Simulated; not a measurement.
InSb:
```
InSb
1.0
    4.67716     0.00000     0.00000
   -2.33858     4.05054     0.00000
    0.00000     0.00000    28.00000
In Sb
1 1
Direct
  0.33333   0.66667   0.51356
  0.66667   0.33333   0.48644
```
The layer is periodic in x and y and isolated along z.

Relaxed with PBE. Independent particles, no excitons; A = (ω/c) L ε₂ for a thin sheet at normal incidence, 0.1 eV broadening.

Tabulate the absorbance from DFT-PBE with PAW potentials.



```csv
E (eV),A xx (%)
0.2,0.0
0.4,0.0
0.6,0.2
0.8,2.7
1.0,2.6
1.2,2.5
1.4,5.7
1.6,9.1
1.8,13.1
2.0,8.0
2.2,6.4
2.4,8.0
2.6,19.0
2.8,10.8
3.0,6.8
3.2,4.9
3.4,7.1
3.6,17.5
3.8,9.1
4.0,7.6
4.2,10.4
4.4,7.0
4.6,7.1
4.8,5.6
5.0,6.2
5.2,5.0
5.4,4.6
5.6,4.8
5.8,3.7
6.0,3.7
6.2,3.3
6.4,2.9
6.6,3.0
6.8,2.9
7.0,2.3
7.2,1.7
7.4,1.5
7.6,1.2
7.8,1.1
8.0,1.0
```

Space group P3m1 (buckled honeycomb). The layer was typed in or built on a layer type; whether it exists free-standing was not checked. The PBE relaxation kept the symmetry of its start; its stability against distortions is not shown here. Spin–orbit coupling is left out wherever it is not named.

Potentials: the later of the program's two PAW sets.
